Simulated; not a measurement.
BeF₂ in space group P3_121 (No. 152; Be on 3a, F on 6c) at seven volumes, PBEsol in a plane-wave PAW code, shape and atoms relaxed at each. One row is withheld.

```tsv
V (Å³/atom)	P (GPa)	gap on the k-mesh (eV)
10.300	?	?
10.639	1.39	8.58
10.979	0.63	8.48
11.318	0.03	8.39
11.658	-0.50	8.30
11.998	-0.95	8.23
12.337	-1.14	8.15
```

Problem. Fit the shown pressures and predict the withheld one.

Solution. P = (3/2)B₀(x^(7/2) − x^(5/2))[1 + (3/4)(B′ − 4)(x − 1)] with x = (V₀/V)^(2/3). Least squares on the six rows gives V₀ = 11.316 Å³/atom, B₀ = 18.5 GPa, B′ = 6.83. At V = 10.300, x = 1.0647 and P = 2.39 GPa. The run itself gave 2.35 GPa.

Problem. Do the same for the gap.

Solution. A parabola in y = ln(V/V₀) gives E_g = 8.39 + (-2.9)y + (2)y² eV; at y = -0.0941 that is 8.69 eV. The run gave 8.68 eV.

The workflow started from a Materials Project entry (that database holds measured and hypothetical structures alike); the Crystallography Open Database files this formula in space group No. 152, but the cells were not matched. Its standing as an ambient phase is unchecked. Symmetry was held in the PBEsol relaxation; whether a distortion lowers the energy is not shown.

Potentials: the later of the program's two PAW sets.
